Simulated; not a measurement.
TeO₂ in space group P2_12_12_1 (No. 19; Te on 4a, O on 4a, O on 4a) under volume change, plane-wave PAW PBEsol, shape and atoms relaxed at each volume.

```csv
V (Å³/atom),E − E(relaxed) (meV/atom),P (GPa)
13.782,11.2,2.90
14.237,?,?
14.691,1.1,0.81
15.146,0.0,0.00
15.600,1.0,-0.65
16.054,?,?
16.509,7.3,-1.53
```

**Question.** What belongs in the gaps?

**Answer.** 
- 14.237, E − E(relaxed) (meV/atom): 4.7
- 14.237, P (GPa): 1.79
- 16.054, E − E(relaxed) (meV/atom): 3.5
- 16.054, P (GPa): -1.13

**Question.** What does a third-order Birch–Murnaghan fit give for V₀, B₀ and B′?

**Answer.** V₀ = 15.15 Å³/atom, B₀ = 23.3 GPa, B′ = 5.9.

The workflow started from a Materials Project entry (that database holds measured and hypothetical structures alike); the Crystallography Open Database files this formula in space group No. 19, but the cells were not matched. Its standing as an ambient phase is unchecked. The cell was relaxed with PBEsol under the symmetry of its start; whether a distortion lowers the energy is not shown. Scalar-relativistic: spin–orbit coupling is off unless named, which matters more the heavier the elements.

Potentials: the earlier of the program's two PAW sets. The files were generated under PBE; for other functionals the program regenerates the frozen cores, and for LDA and PBEsol the local potential too.
